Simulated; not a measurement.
**Structure search for ScW3**

All numbers below come from DFT PBE, scalar-relativistic, plane waves, PAW. All cells share a 420 eV cutoff and Γ-centred k meshes spaced at most about 0.3 Å⁻¹ (about 0.25 or finer for metals, 2π included). No spin polarisation.

The zero of energy is the elements' standard structures at the same level; no fitted shifts are applied.

All energies are static (0 K, no zero-point motion). Larger cells and other orderings weren't all tried, so the list isn't exhaustive. Spin–orbit coupling, which can matter for W, is left out.

Invented guesses were relaxed alike, and ends that match in structure were merged. ΔE counts from the first row. Coordination counts all near atoms (those within 1.25 times the shortest distance at each site; a plus sign parts nearer from farther groups). The ends were matched against large subsets of the Crystallography Open Database and the Materials Project, so a missing match doesn't prove that a structure is unreported.

```
#                 reached from             type and space group  atoms  Å³/atom   coordination  ΔE (meV/atom)  gap on mesh (eV)  in databases
1           ZnCo3 type (Fm-3m)     BiF3 (D0_3), Fm-3m (No. 225)      4     16.8  Sc 8+6, W 8+6              0              0.00      no match
2          MgPt3 type (P4/mmm)                 P4/mmm (No. 123)      4     16.9  Sc 8+6, W 8+6             57              0.00      no match
3           Nb3Ga type (Pm-3n)             A15, Pm-3n (No. 223)      8     17.1  Sc 12, W 2+12             96              0.00      no match
4  TiAl3 (D0_22) type (I4/mmm)  TiAl3 (D0_22), I4/mmm (No. 139)      4     17.2  Sc 4+8, W 4+8            237              0.00      no match
5           Pr3In type (Pm-3m)    Cu3Au (L1_2), Pm-3m (No. 221)      4     17.4    Sc 12, W 12            354              0.00      no match
```

The lowest: Space group Fm-3m (No. 225), cubic, a = 6.456 Å. Sc has 8 W at 2.80 Å and 6 W at 3.23 Å; W on a site of symmetry -43m is surrounded by 4 Sc at 2.80 Å, 4 W at 2.80 Å and 6 W at 3.23 Å; W on a site of symmetry m-3m is surrounded by 8 W at 2.80 Å and 6 Sc at 3.23 Å. Its energy over the elements is +0.22 eV/atom. A positive value: parting into the elements would lower its energy. An observed structure of this formula, if there is one, may be missing.

```cif
data_structure
_symmetry_space_group_name_H-M 'P 1'
_symmetry_Int_Tables_number 1
_cell_length_a 4.5648
_cell_length_b 4.5648
_cell_length_c 4.5648
_cell_angle_alpha 60.000
_cell_angle_beta 60.000
_cell_angle_gamma 60.000
_cell_volume 67.26
loop_
_atom_site_label
_atom_site_type_symbol
_atom_site_fract_x
_atom_site_fract_y
_atom_site_fract_z
_atom_site_occupancy
Sc1 Sc 0.00000 0.00000 0.00000 1
W1 W 0.25000 0.25000 0.25000 1
W2 W 0.75000 0.75000 0.75000 1
W3 W 0.50000 0.50000 0.50000 1
```

The second: Space group P4/mmm (No. 123), tetragonal, a = 4.642 Å, c = 3.129 Å. Around Sc lie 8 W at 2.80 Å, 2 Sc at 3.13 Å and 4 W at 3.28 Å; around W on a site of symmetry 4/mmm lie 8 W at 2.80 Å, 2 W at 3.13 Å and 4 Sc at 3.28 Å; around W on a site of symmetry mmm lie 4 Sc at 2.80 Å, 4 W at 2.80 Å and 6 W at 3.13–3.28 Å. Counting all near atoms, the first and the second both have Sc 8+6, W 8+6. Shaken at random and relaxed again, row 2 came back. Cells without such a test can be saddle points.

```
CELL_PARAMETERS angstrom
4.64239 0.00000 0.00000
0.00000 4.64239 0.00000
0.00000 0.00000 3.12859
ATOMIC_POSITIONS crystal
Sc 0.00000 0.00000 0.00000
W 0.50000 0.50000 0.00000
W 0.00000 0.50000 0.50000
W 0.50000 0.00000 0.50000
```

Some candidate types were left out of the draw beforehand, so a known form may be missing.
